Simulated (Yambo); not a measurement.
Yambo run on SrAlGeH (space group P3m1, No. 156). The wavefunctions come from this Quantum ESPRESSO step (PBE, PseudoDojo stringent norm-conserving files, scalar-relativistic):

```
&CONTROL
  calculation = 'nscf'
  pseudo_dir = './pseudo'
  outdir = './out'
/
&SYSTEM
  ibrav = 0
  nat = 4
  ntyp = 4
  ecutwfc = 124.0
  ecutrho = 496.0
  occupations = 'fixed'
  force_symmorphic = .true.
  nbnd = 343
/
&ELECTRONS
  conv_thr = 4e-09
  diago_full_acc = .true.
  diago_thr_init = 1e-08
/
ATOMIC_SPECIES
H 1.0080 H.upf
Al 26.9815 Al.upf
Ge 72.6300 Ge.upf
Sr 87.6200 Sr.upf
CELL_PARAMETERS angstrom
  4.232278582291   0.000000000000   0.000000000000
 -2.116139291146   3.665260768157   0.000000000000
  0.000000000000   0.000000000000   4.824182223000
ATOMIC_POSITIONS crystal
H   0.000000000000   0.000000000000   0.098981709800
Al   0.000000000000   0.000000000000   0.462659412400
Ge   0.666666666667   0.333333333333   0.561929540700
Sr   0.333333333333   0.666666666667   0.005629337100
K_POINTS automatic
3 3 2 0 0 0
```

Yambo input:

```
rim_cut
gw0
dyson
el_el_corr
HF_and_locXC
ppa
em1d
RandQpts= 1000000
RandGvec= 1 Ry
EXXRLvcs= 124 Ry
VXCRLvcs= 496 Ry
Chimod= "HARTREE"
% BndsRnXp
 5 | 341 |
%
NGsBlkXp= 15 Ry
% LongDrXp
 1.0 | 1.0 | 1.0 |
%
PPAPntXp= 27.2114 eV
% GbndRnge
 1 | 341 |
%
GTermKind= "BG"
DysSolver= "n"
ExtendOut
% QPkrange
 1 | 1 | 18 | 19 |
 2 | 2 | 18 | 19 |
 3 | 3 | 18 | 19 |
 6 | 6 | 18 | 19 |
%
```

k points by index: 1 = Γ, 2 = A, 3 = (0, 0.333, 0), 6 = H.

Resulting energies as the program prints them:

```
#    K-point    Band    Eo [eV]    E [eV]    E-Eo [eV]    Vxc [eV]    Vnlxc [eV]    Sc|Eo [eV]    Sc|E [eV]    dSc/dw|Eo [eV]    Re(Z)    Im(Z)
#
    1    18    -0.733616    -1.329155    -0.595539    -11.23145    -12.75327    0.760463    0.926278    -7.575336    0.782232    -0.001557
    1    19    1.300500    1.214933    -0.085567    -10.30842    -6.252283    -4.164855    -4.141704    -7.373542    0.786796    -0.001553
    2    18    0.000000    -0.598512    -0.598512    -11.22140    -12.54653    0.560995    0.726625    -7.529436    0.783265    -0.001535
    2    19    1.554325    1.513298    -0.041028    -11.35114    -7.074851    -4.328634    -4.317317    -7.529625    0.783261    -0.001551
    3    18    -0.942426    -1.477572    -0.535145    -10.33964    -11.63672    0.612740    0.761936    -7.585245    0.782009    -0.001605
    3    19    1.023310    0.896889    -0.126421    -9.614247    -5.842466    -3.931818    -3.898203    -7.242379    0.789791    -0.001543
    6    18    -1.281990    -1.912722    -0.630732    -10.29124    -12.03539    0.937182    1.113417    -7.602092    0.781630    -0.001603
    6    19    2.329961    2.240904    -0.089057    -9.156626    -4.877290    -4.391149    -4.368393    -6.963977    0.796225    -0.001500
```
(The two width columns are left out.) Convergence of these settings isn't established.

Spin-orbit coupling is not included.

Geometry relaxed with PBEsol.

The structure is a Materials Project entry; no match was found in the copy of COD used, and its stability was not checked.
